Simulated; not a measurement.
## Is this Li₃B₂H₉ stable against decomposition?

Method: DFT PBE, scalar-relativistic, plane waves, PAW. All cells share a 420 eV cutoff and Γ-centred k meshes spaced at most about 0.3 Å⁻¹ (2π included). No spin polarisation.

Formation energies are uncorrected and refer to the elements' standard structures at the same level (H₂ as a molecule).

Temperature and zero-point effects are left out. With hydrogen, zero-point motion can shift formation energies by some tens of meV/atom.

The competitors are the elements and 6 reference phases of this chemical system (from databases or known types: B5H9, BH3, LiB, LiB3, LiBH4, LiH), relaxed at the same level; some compounds that the Crystallography Open Database lists (B3H4, B3H5, LiB5H5, LiB6H6) aren't among them, so the margin is a lower bound.

The candidate was reached from: a relaxed cell, shaken at random and relaxed again.

```
CELL_PARAMETERS angstrom
3.98445 -4.97606 0.00000
3.98445 4.97606 0.00000
-2.18500 0.00000 3.68294
ATOMIC_POSITIONS crystal
Li 0.54888 0.17885 0.90818
Li 0.17885 0.54888 0.90818
Li 0.50236 0.50236 0.49194
B 0.30274 0.76956 0.57100
B 0.76956 0.30274 0.57100
H 0.83703 0.22690 0.33595
H 0.86301 0.25402 0.82185
H 0.55319 0.20779 0.44470
H 0.25402 0.86301 0.82185
H 0.22690 0.83703 0.33595
H 0.51955 0.82577 0.68146
H 0.82577 0.51955 0.68146
H 0.20779 0.55319 0.44470
H 0.42024 0.42024 0.98716
```

Question: Where does it stand against these competitors?

Answer: Not stable. Its formation energy is -0.321 eV/atom. The lowest competing mixture at this composition is this:

```tsv
phase	space group	source	share of atoms	ΔE_f (eV/atom)
LiH	Fm-3m (No. 225)	textbook type	0.1429	-0.417
LiBH4	Pnma (No. 62)	Materials Project	0.8571	-0.338
```

The mixture lies at -0.349 eV/atom, and the candidate lies at least 28 meV/atom above it. The candidate matches no cell in the subsets of the Crystallography Open Database and the Materials Project at hand. Checks: imaginary modes on a 1×1×2 q mesh (to 113i cm⁻¹). So it is a saddle point, neither stable nor metastable.
